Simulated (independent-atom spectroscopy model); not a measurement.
# Ion backscattering of BaFe₂S₃

Material: BaFe₂S₃, density 4.403 g/cm³ (from a cell in the Crystallography Open Database). Calculated for a thin film: kinematic factor at the mean atomic weight, Rutherford cross section in the laboratory frame with L'Ecuyer screening, area = atoms × cross section. Energy loss, isotope splitting and nuclear resonances are left out, resolution is ideal, and atoms about as light as the ion give no peak.

Input settings:

```yaml
task: "rbs"
elements: ["Ba", "Fe", "S"]
counts: [1, 2, 3]
density: 4.403   # g/cm^3
ion: "H"
ion_energy: 0.1   # MeV
scattering_angle: 120   # deg
```

Conditions: 0.1 MeV ¹H ions, scattering angle 120°.

```csv
energy (keV),assignment,relative intensity,kinematic factor,cross section (b/sr)
91.0,S,26.8,0.9100,57.7
94.7,Fe,46.3,0.9473,150
97.8,Ba,100.0,0.9782,646
```
